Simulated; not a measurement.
**A Sn vacancy in cubic perovskite SrSnO3, 39 atoms, charge −2**

Level of theory: DFT, PBEsol, PAW, plane waves.

Command:

```sh
dft run in.yaml --threads 2 --pin off --max-ram 19000MiB --runs-dir r --events-out ev --progress --plain --backend cuda --devices 0, --max-vram 18GiB
```

The input less its lattice and atoms (starting moments on atoms near the defect: 2 μB in all):

```yaml
crystal:
  symmetry: { detect: false }
kpoints:
  mp_grid: { grid: [1, 1, 1], shift: [0.25, 0.25, 0.25] }
hamiltonian:
  xc: pbesol
total_charge: -2
magnetization:
  spin_polarized: true
scf:
  occupations: { method: fermi_dirac, width: 0.01 }
relax:
  f_tol: 0.03
  max_steps: 80
  escape_saddle: false
  adjacent_minimum: "off"
output:
  forces: true
  eigenvalues: true
  populations: true
  charged_corrections: { epsilon: 17 }
```

Start:

```
Sr Sn O
1.0
     8.11670    0.00000    0.00000
     0.00000    8.11670    0.00000
     0.00000    0.00000    8.11670
Sr Sn O
8 7 24
Cartesian
  8.1024 8.1073 8.1158
  0.0057 8.0948 4.0370
  0.0256 4.0893 0.0043
  0.0078 4.0734 4.0702
  4.0949 8.0991 8.0786
  4.0706 8.1095 4.0661
  4.0614 4.0481 0.0128
  4.0602 4.0610 4.0380
  2.0248 2.0421 6.1229
  2.0643 6.0891 2.0404
  2.0454 6.0630 6.0797
  6.0960 2.0106 1.9966
  6.0642 2.0009 6.1118
  6.1124 6.1042 2.0481
  6.0922 6.0619 6.0743
  2.0230 2.0569 0.0101
  2.0279 2.0491 4.0675
  2.0322 6.0800 0.0059
  2.0326 6.1047 4.0814
  6.1215 2.0153 0.0082
  6.0879 2.0375 4.0579
  6.1136 6.0897 0.0018
  6.0963 6.0691 4.0487
  0.0103 2.0253 2.0326
  8.1100 2.0202 6.0561
  8.1064 6.1009 2.0439
  0.0031 6.0698 6.0687
  4.0523 2.0298 2.0193
  4.0766 2.0570 6.0612
  4.0055 6.1136 2.0354
  4.0055 6.0547 6.0958
  2.0231 0.0131 2.0154
  2.0326 0.0360 6.0915
  1.9839 4.0579 2.0407
  2.0314 4.0646 6.0741
  6.1088 0.0441 2.0278
  6.1045 0.0224 6.1050
  6.0717 4.0558 2.0269
  6.0992 4.0477 6.0610
```

Steps:

```csv
step,energy less the first (eV),largest force component (eV/Å)
start,0.000,3.135
1,-1.988,0.791
2,-2.153,0.427
3,-2.312,0.204
4,-2.822,0.344
5,-3.622,0.276
6,-3.948,0.326
7,-4.197,0.133
8,-4.396,0.116
9,-4.457,0.061
10,-4.461,0.025
11,-4.461,0.025
```

A structure on the way, about -3.95 eV from the start:

```xyz
39
Lattice="8.1167 0.0000 0.0000 0.0000 8.1167 0.0000 0.0000 0.0000 8.1167" Properties=species:S:1:pos:R:3 pbc="T T T"
Sr    0.0024    0.0340    8.0882
Sr    0.2027    0.1874    3.8151
Sr    0.1490    3.9147    0.2037
Sr    0.1918    3.8988    3.9643
Sr    3.8844    0.1551    0.0958
Sr    3.9099    0.1430    3.8455
Sr    3.8666    3.8763    0.2364
Sr    4.0291    4.0049    4.0564
Sn    2.0339    2.0320    6.0865
Sn    2.0279    6.0872    2.0296
Sn    2.0320    6.0913    6.0870
Sn    6.0898    2.0302    2.0277
Sn    6.0918    2.0347    6.0860
Sn    6.0893    6.0885    2.0290
Sn    6.0874    6.0877    6.0852
O     1.9477    2.0865    8.0534
O     2.1173    1.9781    4.1193
O     1.5785    6.0479    8.0951
O     2.4779    6.1314    4.0811
O     6.2803    2.2537    8.0991
O     5.8919    1.8166    4.0744
O     6.6452    5.9072    0.0034
O     5.5383    6.2672    4.0527
O     8.0467    2.2222    2.1724
O     8.1005    1.5570    5.9522
O     8.0994    5.9101    2.5164
O     0.0062    6.6121    5.6953
O     4.1317    1.8426    1.8876
O     4.0825    2.5099    6.2175
O     4.0776    6.2592    1.5524
O     4.0561    5.5830    6.4915
O     1.9245    8.0515    1.9764
O     2.4689    8.1033    6.1729
O     2.1488    4.1245    2.0839
O     1.6038    4.0799    6.0061
O     6.3661    8.0997    1.8651
O     5.6154    0.0004    6.3873
O     5.8077    4.0780    2.1901
O     6.5868    4.0652    5.7852
```

End:

```
Sr Sn O
1.0
     8.11670    0.00000    0.00000
     0.00000    8.11670    0.00000
     0.00000    0.00000    8.11670
Sr Sn O
8 7 24
Direct
  0.99498 0.00618 0.98522
  0.99339 0.01258 0.47619
  0.03189 0.47897 0.04225
  0.03478 0.48707 0.50612
  0.46593 0.01332 0.99364
  0.46875 0.02149 0.45754
  0.50712 0.48778 0.02358
  0.50564 0.49424 0.51451
  0.25032 0.25020 0.74987
  0.25030 0.75021 0.24988
  0.25032 0.75021 0.74989
  0.75030 0.25020 0.24985
  0.75032 0.25021 0.74987
  0.75031 0.75020 0.24987
  0.75032 0.75019 0.74988
  0.21549 0.21856 0.98773
  0.28516 0.28189 0.51205
  0.21489 0.78798 0.99685
  0.28575 0.71248 0.50292
  0.79393 0.29056 0.99696
  0.70674 0.20985 0.50277
  0.79575 0.70261 0.99947
  0.70490 0.79782 0.50028
  0.98563 0.28844 0.29108
  0.99670 0.20957 0.70878
  0.99668 0.70472 0.29019
  0.00064 0.79922 0.70919
  0.51498 0.21196 0.20866
  0.50395 0.29081 0.79098
  0.50393 0.79570 0.20958
  0.50000 0.70117 0.79058
  0.21860 0.98820 0.27981
  0.30021 0.99738 0.71953
  0.28198 0.51222 0.22002
  0.20046 0.50304 0.78028
  0.80324 0.99759 0.22168
  0.72157 0.99961 0.81059
  0.69735 0.50281 0.27803
  0.77909 0.50079 0.68912
```

Self-consistency was reached.

Time: 19 s of wall time on one NVIDIA H100 with 2 processor threads, on a host shared with other runs; peak host memory 1.3 GiB.

How much energy did the relaxation gain, and which atom moved most?

4.46 eV in 11 steps, from a start with small random displacements (the gain also holds any tilting of the ideal host); atom 23 (O) moved 0.55 Å, the median atom 0.44 Å (drift of the whole cell removed).

The moment started at 2 μB and ended at 2.0 μB; no other spin state is shown. The one k point has no symmetry partners, which can distort the end along one axis.
